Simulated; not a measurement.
Hf₂Ge (space group I4/mcm)

```xyz
6
Lattice="-3.3004 3.3004 2.6433 3.3004 -3.3004 2.6433 3.3004 3.3004 -2.6433" Properties=species:S:1:pos:R:3 pbc="T T T"
Hf     1.0252     2.2753     2.6433
Hf     2.2753     1.0252     0.0000
Hf     1.0252     4.3256     0.0000
Hf     2.2753    -1.0252     2.6433
Ge     0.0000     0.0000     3.9650
Ge     0.0000     0.0000     1.3217
```

The slice is a (100) plane (indices of the conventional cell) through the point (0.750, 0.750, 0.000) (fractional), spanned by u = [110] and v = [101] in vectors of this cell: u (5.29 Å) and v (6.60 Å, at 90° to u). It covers one period; positions are fractions (u, v).

Method: r2SCAN (plane waves to 500 eV, PAW, scalar-relativistic). k mesh 11×11×11. Near the nuclei the fields are pseudised (PAW); where an atom keeps semicore shells as valence, they peak there. Hf2Ge is run without spin polarisation. Hf2Ge was relaxed with its symmetry unable to fall. Spin-orbit coupling is left out, though Hf is heavy. This structure of Hf2Ge comes from the Materials Project and wasn't matched to a measured cell, so whether it has been observed is unchecked.

Task: Sketch the valence electron density on this plane as a map.

Result: 
| v \ u | 0.00 | 0.12 | 0.25 | 0.38 | 0.50 | 0.62 | 0.75 | 0.88 |
|---|---|---|---|---|---|---|---|---|
| 0.90 | 0.2 | -0.3 | -0.6 | -0.3 | 0.2 | -0.3 | -0.6 | -0.3 |
| 0.80 | -0.6 | -0.7 | -0.7 | -0.7 | -0.6 | -0.7 | -0.7 | -0.7 |
| 0.70 | -0.8 | -0.7 | -0.3 | -0.7 | -0.8 | -0.7 | -0.3 | -0.7 |
| 0.60 | -0.7 | -0.6 | -0.4 | -0.6 | -0.7 | -0.6 | -0.4 | -0.6 |
| 0.50 | -0.7 | -0.7 | -0.7 | -0.7 | -0.7 | -0.7 | -0.7 | -0.7 |
| 0.40 | -0.7 | -0.6 | -0.4 | -0.6 | -0.7 | -0.6 | -0.4 | -0.6 |
| 0.30 | -0.8 | -0.7 | -0.3 | -0.7 | -0.8 | -0.7 | -0.3 | -0.7 |
| 0.20 | -0.6 | -0.7 | -0.7 | -0.7 | -0.6 | -0.7 | -0.7 | -0.7 |
| 0.10 | 0.2 | -0.3 | -0.6 | -0.3 | 0.2 | -0.3 | -0.6 | -0.3 |
| 0.00 | 1.8 | 0.2 | -0.5 | 0.2 | 1.8 | 0.2 | -0.5 | 0.2 |

Values: log₁₀ of the valence density in e/Å³. The scale is logarithmic, as a density can span decades between atoms and voids.
